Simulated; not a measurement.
Hf2CH2O2:
```xyz
7
Lattice="3.2883 0.0000 0.0000 -1.6441 2.8477 0.0000 0.0000 0.0000 40.0000" Properties=species:S:1:pos:R:3 pbc="T T F"
H      0.0000     1.8985    16.4643
O      0.0000     1.8985    17.4395
Hf     1.6441     0.9492    18.7890
C      0.0000     0.0000    20.0000
Hf     0.0000     1.8985    21.2110
O      1.6441     0.9492    22.5605
H      1.6441     0.9492    23.5357
```
Free-standing layer in the xy plane with vacuum along z and no interaction between images.

Relaxed with PBE. Special points in fractions of this cell's reciprocal vectors: Γ (0.000, 0.000, 0.000); M (0.500, 0.000, 0.000); K (0.333, 0.333, 0.000).

### Question
List the band energies nearest the Fermi level at these points for DFT-PBE with spin–orbit coupling with PAW potentials.

### Answer
In eV from the Fermi level; about four levels below and three above (degenerate sets whole), none deeper than 8.9 eV; … stands for higher levels left out; points with the same levels are listed once.

```
k                    below                above
-  -----------------------  -------------------
Γ  -0.28 -0.28 -0.14 -0.14  0.30 0.30 0.30 0.30
M  -3.07 -3.07 -2.31 -2.31                    …
K  -4.44 -4.44 -3.57 -3.57  0.93 0.93 1.16 1.16
```

Space group P-3m1 (M2XT2 MXene (fcc sites)-type). The layer was typed in or built on a layer type; whether it exists free-standing was not checked. Symmetry was held in the PBE relaxation; its stability against distortions is not shown here. No spin polarisation was allowed.

Potentials: the later of the program's two PAW sets.
